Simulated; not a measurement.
Re$_{2}$C:
```
Re2C
1.0
    2.83217     0.00000     0.00000
   -1.41609     2.45273     0.00000
    0.00000     0.00000     5.02768
C Re
1 2
Direct
  0.00000   0.00000   0.00000
  0.33333   0.66667   0.27256
  0.66667   0.33333   0.72744
```

Relaxed with r²SCAN. Special points in fractions of this cell's reciprocal vectors: Γ (0.000, 0.000, 0.000); M (0.500, 0.000, 0.000); K (0.333, 0.333, 0.000); A (0.000, 0.000, 0.500); L (0.500, 0.000, 0.500); H (0.333, 0.333, 0.500).

Q: List the band energies nearest the Fermi level at these points for DFT-r²SCAN with PAW potentials.

A: In eV from the Fermi level; about four levels below and three above (degenerate sets whole), none deeper than 8.9 eV; … stands for higher levels left out; points with the same levels are listed once.

| k | below | above |
|---|---|---|
| Γ | -0.66 -0.66 -0.45 -0.45 -0.32 | … |
| M | -5.43 -4.25 -2.56 -0.28 | 1.54 2.11 2.85 |
| K | -4.36 -4.36 -0.21 -0.21 | 0.21 2.44 2.44 |
| A | -4.94 -4.94 -3.62 -2.77 -2.77 | 0.31 0.31 0.74 0.74 |
| L | -3.30 -3.04 -2.09 -1.45 | 2.54 2.60 2.66 |
| H | -4.81 -3.73 -3.73 -1.02 | 1.33 1.33 1.82 1.82 |

Space group P-3m1. A made-up cell: these elements were put on the sites of a structure type; neither database checked (COD, Materials Project) lists it. Its standing as an ambient phase is unchecked. Symmetry was held in the r²SCAN relaxation; its stability against distortions is not shown here. The run is not spin-polarised. Scalar-relativistic: spin–orbit coupling is off unless named, which matters more the heavier the elements.

Potentials: the earlier of the program's two PAW sets.
